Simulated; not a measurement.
## Computed properties of YbSi₂Rh₂

YbSi$_{2}$Rh$_{2}$:
Space group I4/mmm (No. 139); a = b = 4.0130 Å, c = 9.9060 Å, α = β = γ = 90.00°

```tsv
atom	site	symmetry	x	y	z
Yb	2a	4/mmm	0.0000	0.0000	0.0000
Si	4e	4mm	0.0000	0.0000	0.3768
Rh	4d	-4m2	0.0000	0.5000	0.2500
```
(The calculation used a cell of 5 atoms; values per cell refer to that cell.)

Space group I4/mmm (No. 139); conventional cell a = 4.0130 Å, b = 4.0130 Å, c = 9.9060 Å, α = 90.00°, β = 90.00°, γ = 90.00°.

Method: PBEsol in a plane-wave PAW code. The cell and atoms are relaxed at this level. Other levels are named where they apply.

**Cell and energy**

* **Volume per atom**: 15.95 Å³
* **Density**: 9.06 g/cm³
* **Formation energy from the elements (no fitted shifts)**: -1.09 eV/atom

**Electronic structure**

* **Electronic character**: metallic (no gap)
* **Density of states at the Fermi level**: 0.55 states/eV per atom (mean over ±0.08 eV)
* **Gap with spin–orbit coupling**: none (metallic)

**Mechanics**

- Bulk modulus (Birch–Murnaghan fit): 149 GPa
- Pressure derivative B′: 5.1

**Phonons**

* **Highest zone-centre frequency**: 452 cm⁻¹
* **Zone-centre stability**: no imaginary mode at Γ

The workflow started from a Materials Project entry (that database holds measured and hypothetical structures alike); the Crystallography Open Database copy checked does not list it. Whether it is the stable phase at ambient conditions was not checked. The cell was relaxed with PBEsol under the symmetry of its start. The run is not spin-polarised. The 4f shell is in the valence and comes out nearly full (about 13.7 electrons). No Hubbard U is applied. The real compound is a heavy-fermion metal with nearly trivalent Yb and 4f moments, which this level does not describe, so the density of states at the Fermi level is no guide to its measured electronic specific heat, and the bulk modulus belongs to the nearly full 4f shell too. As this level gives no gap, phonon frequencies hold no LO–TO term and depend on the k-mesh and smearing (Fermi–Dirac, 0.1 eV here). The references are the lowest solids computed at this level, not always the standard phases. Scalar-relativistic: spin–orbit coupling is off unless named. Here it splits the Yb 4f levels and brings the upper ones closer to the Fermi level, so the density of states there would change with it.

Potentials: the later of the program's two PAW sets.
